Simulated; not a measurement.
PbS:
```xyz
4
Lattice="4.2146 0.0000 0.0000 0.0000 5.9858 0.0000 0.0000 0.0000 4.2146" Properties=species:S:1:pos:R:3 pbc="T T T"
Pb     2.1073     2.9929     1.0534
Pb     0.0000     0.0000     3.1612
S      0.0000     2.9929     3.1613
S      2.1073     0.0000     1.0532
```

This is the HSE06-relaxed structure.

Question: All from plane-wave PAW HSE06, unless another level is named. Give the band gap.

Answer: 0.86 eV (smallest direct gap 0.86 eV).

Question: Predict the gap with spin–orbit coupling.

Answer: 0.36 eV (at the special points and the edges found without it).

Question: Give the conduction-band minimum.

Answer: at S (½, ½, 0) and equally at T (0, ½, ½); both are L points of rock salt.

Question: Next, the valence-band maximum?

Answer: at the same two points, T and S, so the gap is direct.

Space group I4/mmm (nearly rock salt). The cell lies within 0.08 Å of space group Fm-3m (rock salt), so the lower symmetry may be a remainder of the relaxation. The HSE06 relaxation kept the symmetry of its start. The hybrid was solved on a coarse mesh, the path and, where they were found, the r²SCAN edge points; its band edges are the extreme levels among these. Spin–orbit coupling is left out wherever it is not named.

Potentials: the later of the program's two PAW sets.
